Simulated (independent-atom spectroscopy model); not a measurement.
# Rb₃Sc₂Br₉: photoelectron survey

Material: Rb₃Sc₂Br₉, density 3.681 g/cm³ (from a DFT-relaxed cell). Simulated survey. Each area is atoms × Dirac-Hartree-Slater cross section × dipole angular factor (unpolarised light) × TPP-2M mean free path, with flat transmission and tabulated elemental binding energies, so there are no chemical shifts. The TPP-2M gap parameter is set to 0, which shortens the paths if the solid is an insulator. Listed are full shells bound by more than 14 eV, with kinetic energy above 150 eV and area above 1 % of the strongest (a doublet is listed only if both partners pass the cuts on binding and kinetic energy, and then whole if its stronger partner passes 1 %); Auger lines and the 2s levels of N, O and F are left out, and shallow levels are bands in real solids.

Conditions: photon energy 1486.7 eV, 54.7° between source and analyser.

Peaks as binding energy (eV) (assignment, relative intensity): 15.3 (Rb 4p3/2, 4.5), 16.3 (Rb 4p1/2, 2.4), 27.0 (Br 4s, 6.1), 28.3 (Sc 3p, 4.7), 30.5 (Rb 4s, 2.8), 51.1 (Sc 3s, 3.0), 69.0 (Br 3d5/2, 53.8), 70.0 (Br 3d3/2, 37.0), 112.0 (Rb 3d5/2, 26.1), 113.0 (Rb 3d3/2, 17.9), 182.0 (Br 3p3/2, 100.0), 189.0 (Br 3p1/2, 51.6), 239.1 (Rb 3p3/2, 39.1), 248.7 (Rb 3p1/2, 20.1), 257.0 (Br 3s, 44.7), 326.7 (Rb 3s, 16.5), 398.7 (Sc 2p3/2, 24.0), 403.6 (Sc 2p1/2, 12.3), 498.0 (Sc 2s, 15.9).
